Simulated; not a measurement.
## Polymorphs of Co2W

Level of theory: DFT PBE, scalar-relativistic, plane waves, PAW. Settings: cutoff 420 eV, Γ-centred meshes spaced at most about 0.3 Å⁻¹, and about 0.25 Å⁻¹ or finer for metals (2π included), Gaussian smearing. Spin is collinear in cells that carry moments; the others ran without spin or lost their moments.

The zero of energy is the elements' standard structures at the same level; no fitted shifts are applied.

All energies are static (0 K, no zero-point motion). The comparison covers the computed candidates alone. The k mesh leaves some 4 meV/atom of noise in the energy of each metallic cell. These runs have no spin–orbit coupling, which can matter for W. The magnetic state reached may not be the lowest.

Invented guesses were relaxed alike, and ends that match in structure, energy and magnetic state were merged. ΔE counts from the first row. Coordination counts all near atoms (those within 1.25 times the shortest distance at each site; a plus sign parts nearer from farther groups). The ends were matched against large subsets of the Crystallography Open Database and the Materials Project, so a missing match doesn't prove that a structure is unreported.

| # | reached from | type and space group | atoms | Å³/atom | coordination | ΔE (meV/atom) | gap on mesh (eV) | moments | in databases |
| --- | --- | --- | --- | --- | --- | --- | --- | --- | --- |
| 1 | cubic Laves (C15) type (Fd-3m) | cubic Laves (C15), Fd-3m (No. 227) | 6 | 12.0 | Co 6+6, W 16 | 0 | 0.00 | parallel, 0.4 μB | no match |
| 2 | Co and W ordered on hcp sites | P-62m (No. 189) | 6 | 12.4 | Co 12, W 12 | 132 | 0.00 | none | no match |
| 3 | Co and W ordered on hcp sites | P6_3/mmc (No. 194) | 6 | 12.8 | Co 12, W 12 | 237 | 0.00 | parallel, 1.2 μB | no match |
| 4 | Co and W ordered on hcp sites | P-3m1 (No. 164) | 6 | 13.0 | Co 12, W 9+3 | 243 | 0.00 | parallel, 1.4 μB | no match |

The lowest: Space group Fd-3m (No. 227), cubic, a = 6.612 Å. Co is surrounded by 6 Co at 2.34 Å and 6 W at 2.74 Å; around W lie 12 Co at 2.74 Å and 4 W at 2.86 Å. Its energy over the elements is +0.01 eV/atom. The formation energy is too near zero to say whether this cell lies below the elements. An observed structure of this formula, if there is one, may be missing.

```cif
data_structure
_symmetry_space_group_name_H-M 'Fd-3m:1'
_symmetry_Int_Tables_number 227
_cell_length_a 6.6118
_cell_length_b 6.6118
_cell_length_c 6.6118
_cell_angle_alpha 90.000
_cell_angle_beta 90.000
_cell_angle_gamma 90.000
_cell_volume 289.04
loop_
_atom_site_label
_atom_site_type_symbol
_atom_site_symmetry_multiplicity
_atom_site_Wyckoff_symbol
_atom_site_fract_x
_atom_site_fract_y
_atom_site_fract_z
_atom_site_occupancy
Co1 Co 16 d 0.12500 0.62500 0.12500 1
W1 W 8 a 0.50000 0.00000 0.50000 1
```

The second: Space group P-62m (No. 189), hexagonal, a = 4.560 Å, c = 4.125 Å. Co on a site of symmetry -62m is surrounded by 6 Co at 2.55 Å and 6 W at 2.63 Å; around Co on a site of symmetry m2m lie 8 Co at 2.55–2.65 Å and 4 W at 2.57 Å; W is surrounded by 9 Co at 2.57–2.63 Å and 3 W at 2.63 Å. Counting all near atoms, the first has Co 6+6, W 16 and the second has Co 12, W 12. Cells relaxed within their symmetry can be saddle points. Some types were kept out of the candidates beforehand, so the set may lack a known form.
